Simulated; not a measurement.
A relaxation computed with an electronic-structure code, from input to last step.

```yaml
crystal:
  lattice:
    - [-2.6830440472, 2.6830440472, 4.0027527045]
    - [2.6830440472, -2.6830440472, 4.0027527045]
    - [2.6830440472, 2.6830440472, -4.0027527045]
  atoms:
    - { symbol: "Y", position: [0.5, 0.5, 0.0] }
    - { symbol: Sc, position: [0.0, 0.0, 0.0] }
    - { symbol: B, position: [0.75, 0.25, 0.5] }
    - { symbol: B, position: [0.25, 0.75, 0.5] }
    - { symbol: O, position: [0.285, 0.285, 0.0], spin: 0.16 }
    - { symbol: O, position: [0.715, 0.715, 0.0], spin: 0.16 }
    - { symbol: O, position: [0.22, 0.22, 0.44], spin: 0.52 }
    - { symbol: O, position: [0.22, 0.78, 0.0], spin: 0.52 }
    - { symbol: O, position: [0.78, 0.78, 0.56], spin: 0.52 }
    - { symbol: O, position: [0.78, 0.22, 0.0], spin: 0.52 }
basis:
  ecutwfc: 420
kpoints:
  mp_grid: { grid: [4, 4, 4] }
hamiltonian:
  xc: pbe
scf:
  occupations: { method: gaussian, width: 0.1 }
  lower_state_search: "off"
output:
  forces: true
  stress: true
  eigenvalues: true
  populations: true
magnetization:
  spin_polarized: true
relax:
  adjacent_minimum: "off"
  f_tol: 0.04
  max_steps: 70
  cell: { stress_tol: 0.4 }
```

```bash
dft run input.yaml --threads 1 --pin off --max-ram 2560MiB --backend cpu --events-out ev --progress --plain --runs-dir out
```

Method: DFT PBE, scalar-relativistic, plane waves, PAW.

Of 11 frames 10 are shown, positions in Å and forces in eV/Å; the SCF threshold varies from step to step. Steps run on the plane waves of an earlier cell, with a Pulay correction in the pressure. The basis is chosen afresh for the last frame, the zero of the energies, and at times for earlier ones too; energy and pressure step there, also at an unchanged geometry. Here that happened at steps 7 (-47 meV/atom, 4.0 GPa), 11 (-3 meV/atom, 0.0 GPa); the frames before carry an error of that size.

```xyz
10
Lattice="-2.6830 2.6830 4.0028 2.6830 -2.6830 4.0028 2.6830 2.6830 -4.0028" Properties=species:S:1:pos:R:3:forces:R:3 pbc="T T T" step=1 free_energy_over_end_meV_per_atom=998.77 pressure_GPa=51.98
Y     0.0000    0.0000    4.0028    0.0000    0.0000    0.0000
Sc    0.0000    0.0000    0.0000    0.0000    0.0000    0.0000
B     0.0000    2.6830    2.0014    0.0000    0.0000    0.0000
B     2.6830    0.0000    2.0014    0.0000    0.0000    0.0000
O     0.0000    0.0000    2.2816    0.0000    0.0000   -7.6278
O     0.0000    0.0000    5.7239    0.0000    0.0000    7.6278
O     1.1805    1.1805    0.0000    6.0236    6.0236    0.0000
O     1.5025   -1.5025    4.0028   -6.0236    6.0236    0.0000
O     1.5025    1.5025    4.0028   -6.0236   -6.0236    0.0000
O    -1.5025    1.5025    4.0028    6.0236   -6.0236    0.0000
10
Lattice="-2.8125 2.8125 4.1036 2.8125 -2.8125 4.1036 2.8125 2.8125 -4.1036" Properties=species:S:1:pos:R:3:forces:R:3 pbc="T T T" step=2 free_energy_over_end_meV_per_atom=446.96 pressure_GPa=24.89
Y     0.0000    0.0000    4.1036    0.0000    0.0000    0.0000
Sc    0.0000    0.0000    0.0000    0.0000    0.0000    0.0000
B     0.0000    2.8125    2.0518    0.0000    0.0000    0.0000
B     2.8125    0.0000    2.0518    0.0000    0.0000    0.0000
O     0.0000    0.0000    2.2593    0.0000    0.0000   -6.2302
O     0.0000    0.0000    5.9480    0.0000    0.0000    6.2302
O     1.2705    1.2705    0.0000    2.9658    2.9658    0.0000
O     1.5420   -1.5420    4.1036   -2.9658    2.9658    0.0000
O     1.5420    1.5420    4.1036   -2.9658   -2.9658    0.0000
O    -1.5420    1.5420    4.1036    2.9658   -2.9658    0.0000
10
Lattice="-2.8732 2.8732 4.2270 2.8732 -2.8732 4.2270 2.8732 2.8732 -4.2270" Properties=species:S:1:pos:R:3:forces:R:3 pbc="T T T" step=3 free_energy_over_end_meV_per_atom=104.63 pressure_GPa=8.72
Y     0.0000    0.0000    4.2270    0.0000    0.0000    0.0000
Sc    0.0000    0.0000    0.0000    0.0000    0.0000    0.0000
B     0.0000    2.8732    2.1135    0.0000    0.0000    0.0000
B     2.8732    0.0000    2.1135    0.0000    0.0000    0.0000
O     0.0000    0.0000    2.1218    0.0000    0.0000   -1.6820
O     0.0000    0.0000    6.3322    0.0000    0.0000    1.6820
O     1.3578    1.3578    0.0000    0.8613    0.8613    0.0000
O     1.5154   -1.5154    4.2270   -0.8613    0.8613    0.0000
O     1.5154    1.5154    4.2270   -0.8613   -0.8613    0.0000
O    -1.5154    1.5154    4.2270    0.8613   -0.8613    0.0000
10
Lattice="-2.9955 2.9955 4.3360 2.9955 -2.9955 4.3360 2.9955 2.9955 -4.3360" Properties=species:S:1:pos:R:3:forces:R:3 pbc="T T T" step=4 free_energy_over_end_meV_per_atom=71.13 pressure_GPa=-5.17
Y     0.0000    0.0000    4.3360    0.0000    0.0000    0.0000
Sc    0.0000    0.0000    0.0000    0.0000    0.0000    0.0000
B     0.0000    2.9955    2.1680    0.0000    0.0000    0.0000
B     2.9955    0.0000    2.1680    0.0000    0.0000    0.0000
O     0.0000    0.0000    2.0753    0.0000    0.0000    0.2564
O     0.0000    0.0000    6.5966    0.0000    0.0000   -0.2564
O     1.4402    1.4402    0.0000    0.0970    0.0970    0.0000
O     1.5552   -1.5552    4.3360   -0.0970    0.0970    0.0000
O     1.5552    1.5552    4.3360   -0.0970   -0.0970    0.0000
O    -1.5552    1.5552    4.3360    0.0970   -0.0970    0.0000
10
Lattice="-2.9587 2.9587 4.2233 2.9587 -2.9587 4.2233 2.9587 2.9587 -4.2233" Properties=species:S:1:pos:R:3:forces:R:3 pbc="T T T" step=5 free_energy_over_end_meV_per_atom=56.63 pressure_GPa=0.44
Y     0.0000    0.0000    4.2233    0.0000    0.0000    0.0000
Sc    0.0000    0.0000    0.0000    0.0000    0.0000    0.0000
B     0.0000    2.9587    2.1117    0.0000    0.0000    0.0000
B     2.9587    0.0000    2.1117    0.0000    0.0000    0.0000
O     0.0000    0.0000    2.0447    0.0000    0.0000   -0.2545
O     0.0000    0.0000    6.4020    0.0000    0.0000    0.2545
O     1.4324    1.4324    0.0000   -0.1820   -0.1820    0.0000
O     1.5263   -1.5263    4.2233    0.1820   -0.1820    0.0000
O     1.5263    1.5263    4.2233    0.1820    0.1820    0.0000
O    -1.5263    1.5263    4.2233   -0.1820    0.1820    0.0000
10
Lattice="-2.9614 2.9614 4.2303 2.9614 -2.9614 4.2303 2.9614 2.9614 -4.2303" Properties=species:S:1:pos:R:3:forces:R:3 pbc="T T T" step=7 free_energy_over_end_meV_per_atom=9.26 pressure_GPa=4.04
Y     0.0000    0.0000    4.2303    0.0000    0.0000    0.0000
Sc    0.0000    0.0000    0.0000    0.0000    0.0000    0.0000
B     0.0000    2.9614    2.1152    0.0000    0.0000    0.0000
B     2.9614    0.0000    2.1152    0.0000    0.0000    0.0000
O     0.0000    0.0000    2.0377    0.0000    0.0000    0.0335
O     0.0000    0.0000    6.4229    0.0000    0.0000   -0.0335
O     1.4270    1.4270    0.0000    0.0222    0.0222    0.0000
O     1.5344   -1.5344    4.2303   -0.0222    0.0222    0.0000
O     1.5344    1.5344    4.2303   -0.0222   -0.0222    0.0000
O    -1.5344    1.5344    4.2303    0.0222   -0.0222    0.0000
10
Lattice="-3.0055 3.0055 4.2529 3.0055 -3.0055 4.2529 3.0055 3.0055 -4.2529" Properties=species:S:1:pos:R:3:forces:R:3 pbc="T T T" step=8 free_energy_over_end_meV_per_atom=2.59 pressure_GPa=0.95
Y     0.0000    0.0000    4.2529    0.0000    0.0000    0.0000
Sc    0.0000    0.0000    0.0000    0.0000    0.0000    0.0000
B     0.0000    3.0055    2.1264    0.0000    0.0000    0.0000
B     3.0055    0.0000    2.1264    0.0000    0.0000    0.0000
O     0.0000    0.0000    2.0494    0.0000    0.0000   -0.0039
O     0.0000    0.0000    6.4564    0.0000    0.0000    0.0039
O     1.4483    1.4483    0.0000   -0.0028   -0.0028    0.0000
O     1.5572   -1.5572    4.2529    0.0028   -0.0028    0.0000
O     1.5572    1.5572    4.2529    0.0028    0.0028    0.0000
O    -1.5572    1.5572    4.2529   -0.0028    0.0028    0.0000
10
Lattice="-3.0123 3.0123 4.2625 3.0123 -3.0123 4.2625 3.0123 3.0123 -4.2625" Properties=species:S:1:pos:R:3:forces:R:3 pbc="T T T" step=9 free_energy_over_end_meV_per_atom=2.59 pressure_GPa=0.39
Y     0.0000    0.0000    4.2625    0.0000    0.0000    0.0000
Sc    0.0000    0.0000    0.0000    0.0000    0.0000    0.0000
B     0.0000    3.0123    2.1312    0.0000    0.0000    0.0000
B     3.0123    0.0000    2.1312    0.0000    0.0000    0.0000
O     0.0000    0.0000    2.0537    0.0000    0.0000    0.0001
O     0.0000    0.0000    6.4713    0.0000    0.0000   -0.0001
O     1.4513    1.4513    0.0000    0.0003    0.0003    0.0000
O     1.5610   -1.5610    4.2625   -0.0003    0.0003    0.0000
O     1.5610    1.5610    4.2625   -0.0003   -0.0003    0.0000
O    -1.5610    1.5610    4.2625    0.0003   -0.0003    0.0000
10
Lattice="-3.0169 3.0169 4.2695 3.0169 -3.0169 4.2695 3.0169 3.0169 -4.2695" Properties=species:S:1:pos:R:3:forces:R:3 pbc="T T T" step=10 free_energy_over_end_meV_per_atom=2.81 pressure_GPa=0.01
Y     0.0000    0.0000    4.2695    0.0000    0.0000    0.0000
Sc    0.0000    0.0000    0.0000    0.0000    0.0000    0.0000
B     0.0000    3.0169    2.1347    0.0000    0.0000    0.0000
B     3.0169    0.0000    2.1347    0.0000    0.0000    0.0000
O     0.0000    0.0000    2.0570    0.0000    0.0000   -0.0028
O     0.0000    0.0000    6.4820    0.0000    0.0000    0.0028
O     1.4535    1.4535    0.0000   -0.0019   -0.0019    0.0000
O     1.5634   -1.5634    4.2695    0.0019   -0.0019    0.0000
O     1.5634    1.5634    4.2695    0.0019    0.0019    0.0000
O    -1.5634    1.5634    4.2695   -0.0019    0.0019    0.0000
10
Lattice="-3.0169 3.0169 4.2695 3.0169 -3.0169 4.2695 3.0169 3.0169 -4.2695" Properties=species:S:1:pos:R:3:forces:R:3 pbc="T T T" step=11 free_energy_over_end_meV_per_atom=0.00 pressure_GPa=0.06
Y     0.0000    0.0000    4.2695    0.0000    0.0000    0.0000
Sc    0.0000    0.0000    0.0000    0.0000    0.0000    0.0000
B     0.0000    3.0169    2.1347    0.0000    0.0000    0.0000
B     3.0169    0.0000    2.1347    0.0000    0.0000    0.0000
O     0.0000    0.0000    2.0570    0.0000    0.0000   -0.0026
O     0.0000    0.0000    6.4820    0.0000    0.0000    0.0026
O     1.4535    1.4535    0.0000   -0.0017   -0.0017    0.0000
O     1.5634   -1.5634    4.2695    0.0017   -0.0017    0.0000
O     1.5634    1.5634    4.2695    0.0017    0.0017    0.0000
O    -1.5634    1.5634    4.2695   -0.0017    0.0017    0.0000
```

The start puts this composition into another compound's structure type, which needn't suit it. The cell swells from 11.5 to 15.5 Å³ an atom, so the end can be far from any stable crystal. At the end the space group is Fm-3m (tolerance 0.05 Å).

Time: 2.6 min on 1 thread of Arm Neoverse V1, with other jobs on the host, peak memory 0.55 GiB.

The k mesh is coarse.